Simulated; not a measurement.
Rh: collinear spin orders tried at one geometry (relaxed with PBE), each a single point on a coarse k-mesh and not all checked for lower states; arrows give the direction of each atom's spin.

A (↑ ↓):
```yaml
crystal:
  lattice:
    - [2.57300, 0.00000, 0.00000]
    - [0.00000, 4.45656, 0.00000]
    - [0.00000, 0.00000, 26.00000]
  atoms:
    - { symbol: Rh, position: [0.00000, 0.00000, 0.50000] }
    - { symbol: Rh, position: [0.50000, 0.50000, 0.50000] }
```

B (↑):
```yaml
crystal:
  lattice:
    - [2.57300, 0.00000, 0.00000]
    - [-1.28650, 2.22828, 0.00000]
    - [0.00000, 0.00000, 26.00000]
  atoms:
    - { symbol: Rh, position: [0.00000, 0.00000, 0.50000] }
```

Task: Rank these by energy (lowest first), as DFT-PBE with PAW potentials gives it.

Result: B (0 meV/atom), A (65 meV/atom)

Space group P6/mmm (flat triangular-type). The layer was typed in or built on a layer type; whether it exists free-standing was not checked. It is flat by the symmetry kept. The cell was relaxed with PBE under the symmetry of its start; its stability against distortions is not shown here. The runs shown start from the spins given; the last run of the workflow is ferromagnetic, chosen from 2 collinear starts compared on coarse meshes (ties went to the first, and starts can fall back to one state), not a proven ground state.

Potentials: the later of the program's two PAW sets.
